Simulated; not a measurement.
The end point of a relaxation of SiC. Space group Fm-3m (No. 225), rock salt type. Computed with PBE (plane waves to 420 eV, PAW, scalar-relativistic).

```cif
data_C4Si4
_chemical_formula_sum 'C4 Si4'
_space_group_name_H-M_alt 'Fm-3m'
_space_group_IT_number 225
_space_group_name_Hall '-F 4 2 3'
_cell_length_a 4.05637
_cell_length_b 4.05637
_cell_length_c 4.05637
_cell_angle_alpha 90.000
_cell_angle_beta 90.000
_cell_angle_gamma 90.000
loop_
_atom_site_label
_atom_site_type_symbol
_atom_site_symmetry_multiplicity
_atom_site_Wyckoff_symbol
_atom_site_fract_x
_atom_site_fract_y
_atom_site_fract_z
_atom_site_occupancy
C1 C 4 a 0.00000 0.00000 0.00000 1
Si1 Si 4 b 0.50000 0.50000 0.50000 1
```
(The calculation used a cell of 2 atoms; values per cell refer to that cell.)

```yaml
volume_per_atom: 8.34 Å³
density: 3.99 g/cm³
band_gap: zero (metallic)
Density of states at the Fermi level: about 0.16 states/eV/atom (0.05 eV Fermi–Dirac broadening, 20×20×20 k-mesh)
shortest_distances: C–Si 2.03 Å; C–C 2.87 Å; Si–Si 2.87 Å
k-mesh: 20×20×20
```

Band energies at high-symmetry points (eV from the Fermi level; labels of this space group; no spin-orbit coupling), from −5 eV up to 2.3 eV:

```csv
point,energies
Γ,0.05 0.05 0.05
X,-4.23 -4.23 -0.91
U,-3.40 1.23
K,-3.40 1.23
L,-0.98 -0.98
W,–
```

No spin polarisation in the result.

The run could not lose the symmetry of its start; a randomly shaken copy of 4 atoms returns to this structure.

All atoms sit on sites fixed by symmetry, so only the cell could relax.

The relaxed structure has the type that SiC is known to take under pressure; here it was relaxed at zero pressure, from a generated start.
